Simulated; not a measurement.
Phonons of P (space group R-3m) at Γ, L = (0.5, 0.0, 0.0), F = (0.5, 0.5, 0.0), T = (0.5, 0.5, 0.5).

P (space group R-3m)

```
P
1.0
    1.71402     0.98959     2.91473
   -1.71402     0.98959     2.91473
    0.00000    -1.97918     2.91473
P
2
Direct
  0.23375   0.23375   0.23375
  0.76625   0.76625   0.76625
```

Computed with LDA (plane waves to 420 eV, PAW, scalar-relativistic). Harmonic phonons by density-functional perturbation theory on a 16×16×16 k mesh, in cm⁻¹ and rounded to 5; i marks imaginary ones, q is in fractions of the reciprocal vectors of the cell shown, and the three acoustic modes at Γ are left out. The program warned that its band solver left a few bands short of their tolerance. P was relaxed with its symmetry unable to fall. This structure of P comes from the Materials Project and wasn't matched to a measured cell, so whether it has been observed is unchecked; the measured ambient cells at hand have space group No. 13 or 64.

```json
[
 {"q": "Γ", "wavenumbers (cm⁻¹)": "250 (×2), 345"},
 {"q": "L = (0.5, 0.0, 0.0)", "wavenumbers (cm⁻¹)": "205, 220, 240, 315, 355, 395"},
 {"q": "F = (0.5, 0.5, 0.0)", "wavenumbers (cm⁻¹)": "175, 180, 235, 285, 290, 300"},
 {"q": "T = (0.5, 0.5, 0.5)", "wavenumbers (cm⁻¹)": "180 (×2), 220, 350 (×2), 425"}
]
```

The structure shows no imaginary mode at these points (lowest 175 cm⁻¹ at F = (0.5, 0.5, 0.0)); other wave vectors were not tested.

Highest mode: 425 cm⁻¹ at T = (0.5, 0.5, 0.5).
